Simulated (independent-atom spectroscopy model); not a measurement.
## X-ray fluorescence of GdSi₂Ni₂

Material: GdSi₂Ni₂, density 7.318 g/cm³ (from a DFT-relaxed cell). Simulated primary fluorescence of a thick homogeneous sample (Sherman equation, xraylib cascade cross sections); no secondary enhancement or detector response. Only a fixed set of main lines is modelled (Kα, Kβ; from Sc Lℓ, Lη, Lα, Lβ1-4,6,15, Lγ1-3; from Gd Mα and Mβ, which are rough), and Siegbahn partners within 80 eV are merged at their weighted mean. Lines under 1 keV or 0.3 % are left out.

Conditions: 30 keV photons, incidence 45°, take-off 45° from the surface.

```
energy (keV)  assignment  relative intensity  depth (μm)
       5.362       Gd Lℓ                 1.0         4.0
       6.050       Gd Lη                0.60         5.4
       6.054    Gd Lα1,2                33.6         5.4
       6.687      Gd Lβ4                 8.8         6.8
       6.713      Gd Lβ1                28.4         6.9
       6.832      Gd Lβ3                13.3         7.2
       6.867      Gd Lβ6                0.44         7.3
       7.102   Gd Lβ2,15                 8.4         7.9
       7.472    Ni Kα1,2               100.0         4.5
       7.790      Gd Lγ1                 3.6         5.0
       8.098    Gd Lγ2,3                 3.3         4.3
       8.265    Ni Kβ1,3                13.5         4.5
```

The depth is the 1/e sampling depth of each line in this geometry.

Question: How do the shares of the listed intensity compare with the atomic fractions?

Answer: Ni: 52.8 % of the intensity, 40.0 % of the atoms; Gd: 47.2 % of the intensity, 20.0 % of the atoms. Excitation, fluorescence yield and absorption in the matrix differ from line to line. No peak is listed for Si (not excited, outside the range or under the cut).
